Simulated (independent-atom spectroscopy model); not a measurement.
X-ray reflectivity of CdTe / Si

Calculated: specular X-ray reflectivity by Parratt recursion with Névot-Croce roughness and Henke factors; no beam divergence or background; θ is the grazing angle of incidence, not 2θ. Photon energy 17479.3 eV; layers from the top.

```tsv
layer	density (g/cm³)	thickness (nm)	roughness of its top (nm)
CdTe	5.5	1.67	0.47
Si	2.33	substrate	0.56
```

(θ (°), log₁₀ R): (0.100, -0.04), (0.150, -1.40), (0.200, -1.88), (0.250, -2.20), (0.300, -2.46), (0.350, -2.69), (0.400, -2.90), (0.450, -3.10), (0.500, -3.30), (0.550, -3.50), (0.600, -3.70), (0.650, -3.90), (0.700, -4.12), (0.750, -4.34), (0.800, -4.56), (0.850, -4.80), (0.900, -5.05), (0.950, -5.30), (1.000, -5.55), (1.050, -5.81), (1.100, -6.05), (1.150, -6.27), (1.200, -6.47), (1.250, -6.64), (1.300, -6.79), (1.350, -6.93), (1.400, -7.07), (1.450, -7.21), (1.500, -7.36), (1.550, -7.52), (1.600, -7.69), (1.650, -7.87), (1.700, -8.06), (1.750, -8.27), (1.800, -8.48), (1.850, -8.70), (1.900, -8.93)

The reflectivity stays below one half from 0.15° on. Away from its ends the grid shows no minima deeper than 0.02 in log₁₀ R, and log₁₀ R is -8.9 at 1.9°.
